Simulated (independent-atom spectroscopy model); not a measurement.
Peak areas are calculated for a homogeneous solid (computed cross sections, dipole angular factors, TPP-2M paths, tabulated binding energies of the elements, no chemical shifts). The TPP-2M gap parameter is set to 0, which shortens the paths if the solid is an insulator. Listed are full shells bound by more than 14 eV, with kinetic energy above 150 eV and area above 1 % of the strongest (a doublet is listed only if both partners pass the cuts on binding and kinetic energy, and then whole if its stronger partner passes 1 %); Auger lines and the 2s levels of N, O and F are left out, and shallow levels are bands in real solids. Conditions: photon energy 1486.7 eV, 90° between source and analyser; density 4.997 g/cm³.

Question: Every element of the compound shows at least one peak. Which elements are present, and in what ratio?

```
binding energy (eV)  relative intensity
               15.3                 4.6
               16.3                 2.4
               27.0                 6.5
               30.5                 2.9
               50.9                 6.8
               55.7                 3.5
               69.0                48.9
               70.0                33.7
               87.1                 3.4
              112.0                23.8
              113.0                16.5
              182.0               100.0
              189.0                51.4
              239.1                39.2
              248.7                20.1
              257.0                47.8
              326.7                17.6
              335.2                39.9
              340.5                27.5
              532.3                30.7
              559.9                15.0
              671.6                10.9
```

In this model the signal per atom, relative to the largest, is 0.492 for the peak at 239.1, 0.418 for the peak at 182.0, 1.00 for the peak at 335.2.

Answer: Rb₂PdBr₆. Assignments: 15.3 Rb 4p3/2, 16.3 Rb 4p1/2, 27.0 Br 4s, 30.5 Rb 4s, 50.9 Pd 4p3/2, 55.7 Pd 4p1/2, 69.0 Br 3d5/2, 70.0 Br 3d3/2, 87.1 Pd 4s, 112.0 Rb 3d5/2, 113.0 Rb 3d3/2, 182.0 Br 3p3/2, 189.0 Br 3p1/2, 239.1 Rb 3p3/2, 248.7 Rb 3p1/2, 257.0 Br 3s, 326.7 Rb 3s, 335.2 Pd 3d5/2, 340.5 Pd 3d3/2, 532.3 Pd 3p3/2, 559.9 Pd 3p1/2, 671.6 Pd 3s. Intensity over signal per atom gives Rb 39.2/0.492 ≈ 80, Br 100.0/0.418 ≈ 240, Pd 39.9/1.00 ≈ 40, in the ratio 2 : 6 : 1.
